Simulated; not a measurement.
**Strain response of Li2Pd**

Theory: DFT PBEsol, scalar-relativistic, plane waves, PAW. Run with 420 eV cutoff, 12×12×20 k-mesh, Gaussian smearing of 0.10 eV, no spin polarisation.

Reference structure (relaxed):

```
Li Pd
1.0
     4.20062    0.00000    0.00000
    -2.10031    3.63784    0.00000
     0.00000    0.00000    2.66207
Li Pd
2 1
Direct
  0.33333 0.66667 0.50000
  0.66667 0.33333 0.50000
  0.00000 0.00000 0.00000
```

Deformation: c alone is stretched, the rest of the cell is held and the atoms relax, all within the symmetry that the strain leaves. Energies are extrapolated to zero smearing. On this cell's mesh the reference holds a stress of up to 0.36 GPa.

| strain (%) | ΔE (meV/atom) | a (Å) | b (Å) | c (Å) |
| --- | --- | --- | --- | --- |
| -4.5 | 19.7 | 4.201 | 4.201 | 2.542 |
| -3.0 | 8.7 | 4.201 | 4.201 | 2.582 |
| -1.5 | 2.3 | 4.201 | 4.201 | 2.622 |
| +0.0 | 0.0 | 4.201 | 4.201 | 2.662 |
| +1.5 | 1.3 | 4.201 | 4.201 | 2.702 |
| +3.0 | 5.6 | 4.201 | 4.201 | 2.742 |
| +4.5 | 12.4 | 4.201 | 4.201 | 2.782 |

(1) What stiffness (1/V) d²E/dε² at zero strain does a cubic fit over all points give?

Answers

(1) A cubic fit gives (1/V) d²E/dε² = 188 GPa at zero strain (the elastic constant along c at held a and b).

Timing: 7 of the runs behind this (PBEsol single point; inputs of 3 atoms) took 3.1 to 4.3 s of wall time each (median 3.3 s), on one thread of Intel Xeon 6975P-C (Granite Rapids). Launch command: `dft run input.yaml --threads 1 --pin off --max-ram 2560MiB --backend cpu --events-out ev --progress --plain --runs-dir out`. The hosts were shared, so the times are rough. The program was a development build.
